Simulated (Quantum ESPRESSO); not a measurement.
Quadrupole interaction in AlGaN$_{2}$ (changed cell)

```yaml
crystal:
  lattice:
    - [3.17329, 0.00000, 0.00000]
    - [-1.58664, 2.74815, 0.00000]
    - [0.00000, 0.00000, 5.14259]
  atoms:
    - { symbol: Ga, position: [0.66667, 0.33333, 0.50173] }
    - { symbol: Al, position: [0.33333, 0.66667, 0.99976] }
    - { symbol: N, position: [0.66667, 0.33333, 0.88720] }
    - { symbol: N, position: [0.33333, 0.66667, 0.37132] }
```
The cell was made here from a computed Materials Project entry: one of 2 Al replaced by Ga, cell and atoms relaxed (PBE without dispersion, pw.x of a modified build of Quantum ESPRESSO, symmetry kept). The parent is AlN in P6₃mc. The swapped cell is a model, not a known phase. Stability against distortions was not tested.

Principal values are ordered |Vxx| ≤ |Vyy| ≤ |Vzz|, η = (Vxx − Vyy)/Vzz, and C_Q = eQVzz/h is given by its size. Cores are frozen. Against all-electron runs on small test molecules, this scheme's |Vzz| missed by −8 % on Ga, −7 % on Al, under 1 % on N.

Quadrupole moments taken as inputs (sizes, barn, from the tables of PySCF and pymatgen): ⁶⁹Ga 0.171, ²⁷Al 0.1466, ¹⁴N 0.0204.

What do the calculations give at each independent site (field gradients by the PAW reconstruction of the field gradient on a scalar-relativistic PBE ground state (Quantum ESPRESSO, JTH datasets), 25 Ha, k-mesh 8×8×5 through Γ)?


| site | site symmetry | Vzz (a.u.) | η_Q | ∣C_Q∣ (MHz) |
|---|---|---|---|---|
| Ga (atom 1) | 3m | 0.107 | 0.00 | 4.32 (⁶⁹Ga) |
| Al (atom 2) | 3m | 0.026 | 0.00 | 0.88 (²⁷Al) |
| N1 (atom 3) | 3m | 0.183 | 0.00 | 0.88 (¹⁴N) |
| N2 (atom 4) | 3m | -0.151 | 0.00 | 0.72 (¹⁴N) |
